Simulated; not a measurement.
An input:

Input:
```yaml
crystal:
  lattice:
    - [2.8992686483, 0.0, 0.0]
    - [0.0, 2.8992686483, 0.0]
    - [0.0, 0.0, 8.1508656512]
  atoms:
    - { symbol: Ti, position: [0.0, 0.5, 0.8840809791] }
    - { symbol: Ti, position: [0.5, 0.0, 0.1159190209] }
    - { symbol: Ag, position: [0.0, 0.5, 0.3727469498] }
    - { symbol: Ag, position: [0.5, 0.0, 0.6272530502] }
kpoints:
  mp_grid: { grid: [14, 14, 5] }
  band_path:
    path:
      - [[0.0, 0.0, 0.0], [0.0, 0.5, 0.0], [0.5, 0.5, 0.0], [0.0, 0.0, 0.0], [0.0, 0.0, 0.5], [0.0, 0.5, 0.5], [0.5, 0.5, 0.5], [0.0, 0.0, 0.5]]  # Γ-X-M-Γ-Z-R-A-Z
      - [[0.0, 0.5, 0.0], [0.0, 0.5, 0.5]]  # X-R
      - [[0.5, 0.5, 0.0], [0.5, 0.5, 0.5]]  # M-A
    npoints: 12
hamiltonian:
  xc: r2scan
  pseudopotentials: { kind: paw }
scf:
  n_extra_bands: 8
  convergence: { dr2_threshold: 0.0000000001 }
  occupations: { method: gaussian, width: 0.1 }
checkpoint: { write: metal.run }
output:
  forces: true
  stress: true
  eigenvalues: true
  cutoff_correction: 700 eV
  dos:
    e_range: [-15.0, 12.0]
    de: 0.05
    nscf_kmesh: { grid: [21, 21, 8] }
    projected: { site_lists: { cell: [Ag, Ti] } }
```

Q: How many symmetry operations and irreducible k-points will the run report?

A: 16 operations, 108 of 980 k-points.

Q: With a cutoff of 500 eV, how many plane waves at Γ?

A: 1717.

It took roughly 60 core-seconds on shared server cores.

Space group P4/nmm. The first step of the workflow began from a Materials Project structure, measured or hypothetical; the Crystallography Open Database copy checked does not list it. COD files the formula under space group No. 123, so this cell is another polymorph or a model. With Ti and Ag taken as one species the cell is close to the higher symmetry Fm-3m, so it may be an ordered model of a mixed-site phase. Whether it is the stable phase at ambient conditions was not checked. The r²SCAN relaxation kept the symmetry of its start; whether a distortion lowers the energy is not shown. No spin polarisation was allowed.

Potentials: the later of the program's two PAW sets.

The program is a plane-wave DFT code.
